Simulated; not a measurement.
Input file for the program:

Input:
```yaml
crystal:
  lattice:
    - [-2.6854824323, 2.6854824323, 2.6854824323]
    - [2.6854824323, -2.6854824323, 2.6854824323]
    - [2.6854824323, 2.6854824323, -2.6854824323]
  atoms:
    - { symbol: Rb, position: [0.0, 0.0, 0.0] }
kpoints:
  mp_grid: { grid: [11, 11, 11] }
  band_path:
    path:
      - [[0.0, 0.0, 0.0], [0.5, -0.5, 0.5], [0.0, 0.0, 0.5], [0.0, 0.0, 0.0], [0.25, 0.25, 0.25], [0.5, -0.5, 0.5]]  # Γ-H-N-Γ-P-H
      - [[0.25, 0.25, 0.25], [0.0, 0.0, 0.5]]  # P-N
    npoints: 18
basis: { xc_grid: 2 }
hamiltonian:
  xc: lda
  pseudopotentials: { paw: { folder: ./paw }, kind: paw }
scf:
  n_extra_bands: 8
  convergence: { dr2_threshold: 0.0000000001 }
  occupations: { method: gaussian, width: 0.1 }
checkpoint: { write: metal.run }
output:
  forces: true
  stress: true
  eigenvalues: true
  cutoff_correction: 700 eV
  dos:
    e_range: [-15.0, 12.0]
    de: 0.05
    nscf_kmesh: { grid: [16, 16, 16] }
    projected: { site_lists: { cell: [Rb] } }
```

Output (shortened):

```
Pseudopotential: Rb, paw, valence charge 9
Functional definition: SPW92
Crystal: 1 atoms, lattice volume = 77.469 Å³
Basis set: ecut = 420 eV, 1505 PW (Γ), exchange–correlation on 64×64×64 points (8 copies of the dense FFT grid, shifted against one another)
Bands: 13, of which v1, the nominal top of the filled ones, is band 5 counted from 1 (4 counted from 0)
Symmetry: 48 space group operations
Space group: Im-3m (ITA 229), of the structure as read, at distance tolerance 4.3e-5 Å
k-points: 56 of 1331
SCF iter   1: F=—  HF=-3170.782285 eV  |F-HF|=—  |Δ(HF+E_count)|=         —  Δρ=3.52e-3  dr2=1.98e-2  ethr=3.10e-3  ⟨swp⟩=7.0  Hψ=5263  notcnv=0  defer=20
preconditioner: auto → Kerker (q_TF=auto, 1.906 Å⁻¹)
SCF iter   2: F=—  HF=-3170.777538 eV  |F-HF|=—  |Δ(HF+E_count)|=   4.75e-3  Δρ=2.27e-3  dr2=9.17e-3  ethr=2.20e-4  ⟨swp⟩=1.0  Hψ=1177  notcnv=0  defer=25
SCF iter   3: F=—  HF=-3170.773934 eV  |F-HF|=—  |Δ(HF+E_count)|=   3.60e-3  Δρ=5.37e-4  dr2=4.28e-4  ethr=1.02e-4  ⟨swp⟩=2.0  Hψ=754  notcnv=0  defer=25
SCF iter   4: F=—  HF=-3170.773981 eV  |F-HF|=—  |Δ(HF+E_count)|=   4.75e-5  Δρ=1.50e-4  dr2=1.92e-5  ethr=4.75e-6  ⟨swp⟩=1.3  Hψ=603  notcnv=0  defer=25
SCF iter   5: F=—  HF=-3170.774000 eV  |F-HF|=—  |Δ(HF+E_count)|=   1.82e-5  Δρ=2.33e-5  dr2=5.95e-7  ethr=2.14e-7  ⟨swp⟩=1.5  Hψ=586  notcnv=0  defer=25
SCF iter   6: F=—  HF=-3170.773998 eV  |F-HF|=—  |Δ(HF+E_count)|=   1.56e-6  Δρ=4.66e-6  dr2=2.03e-8  ethr=6.61e-9  ⟨swp⟩=2.0  Hψ=688  notcnv=0  defer=25
SCF iter   7: F=—  HF=-3170.773998 eV  |F-HF|=—  |Δ(HF+E_count)|=   3.51e-8  Δρ=9.77e-7  dr2=7.29e-10  ethr=2.25e-10  ⟨swp⟩=1.7  Hψ=688  notcnv=0  defer=25
SCF iter   8: F=-3170.773998 eV  HF=-3170.773998 eV  |F-HF|=3.23e-11  |Δ(HF+E_count)|=   1.20e-9  Δρ=1.45e-7  dr2=1.14e-11  ethr=1.11e-12  ⟨swp⟩=10.8  Hψ=3822  notcnv=0
SCF 1 converged in 8 iterations: F = -3170.773998 eV  dr2 = 1.14e-11
NSCF: frozen V_eff on 110 k-points
NSCF: frozen V_eff on 145 k-points
SCF converged after 8 iterations
Free energy (F): -3170.773998 eV
Harris-Foulkes:  -3170.773998 eV  (|F-HF|=3.23e-11)
Internal energy: -3170.770390 eV  (E = F + TS)
E sigma→0 (E₀):  -3170.772194 eV
Entropy (-TS):   -0.003608 eV (-3.608 meV/atom)
Estimated correction to a cutoff of 700 eV: -0.000080 eV
Fermi energy:    2.470574 eV
--- Per-component energies (eV) ---
  E_band       = -113.540769
  E_kinetic    = 179.409432
  E_local      = -682.043684  (includes V_loc(G=0)·N_el)
  E_nonlocal   = 192.537432
  E_hartree    = 183.251825
  E_xc         = -121.145667
  E_vxc        = -126.807495  (∫ρ·V_xc dr)
  E_paw        = -2527.898744  (= ΣΔE_a)
  E_vpaw       = -43.140062  (= ΣTr[D̂ρ^β])
  E_aug_tail   = -0.000021  (compensation charges beyond the density's cutoff)
  E_ewald      = -395.152221
  E_core_change = 0.271259  (= ΣΔE_core)
  E_smearing   = -0.003608  (= −TS)
  E_closure    =  0.000000  (closes the sum)
  Σ components = -3170.773998   (vs F -3170.773998, Δ=0.00e0)
  [band-id]    e_kinetic+e_local+e_nonlocal+2·e_hartree+e_vxc+e_vpaw+e_augmentation_tail = -113.540749   (vs E_band -113.540769, Δ=2.00e-5)
--- Forces (eV/Å), atoms counted from 1 ---
  atom   1  Rb     0.00000000     0.00000000     0.00000000
  max |Σ_I F_I| component: 0.0 eV/Å
--- Stress (GPa, compression-positive) ---
        0.000364       0.000000       0.000000
        0.000000       0.000364       0.000000
        0.000000       0.000000       0.000364
  P = ⅓ Tr σ = 0.0004 GPa (0.004 kbar)
--- Band table (eV; the first three rows and the last of 56) ---
  k-point 0: bands = ["-26.3400", "-10.3503", "-10.3503", "-10.3503", "0.2442", "6.1820", "6.1820", "6.1820", "7.2809", "7.2809", "9.7041", "9.7041", "9.7041"]
  k-point 1: bands = ["-26.3392", "-10.3643", "-10.3547", "-10.3503", "0.3586", "6.0348", "6.0375", "6.2915", "7.0642", "7.2455", "9.8918", "10.0008", "10.2616"]
  k-point 2: bands = ["-26.3373", "-10.4016", "-10.3666", "-10.3505", "0.6906", "5.4969", "5.7198", "6.6157", "6.9887", "7.2019", "10.1950", "10.7382", "10.7704"]
  k-point 55: bands = ["-26.3239", "-10.4698", "-10.4673", "-10.4673", "3.5694", "3.6467", "5.9858", "6.0855", "6.0855", "8.2639", "8.7015", "8.9164", "8.9164"]
```

Cost: roughly 13 core-seconds on shared cores.

The cell was relaxed with LDA under the symmetry of its start. Spin–orbit coupling is left out wherever it is not named.

Potentials: the earlier of the program's two PAW sets. The files were generated under PBE; for other functionals the program regenerates the frozen cores, and for LDA and PBEsol the local potential too.

The program is a plane-wave DFT code.
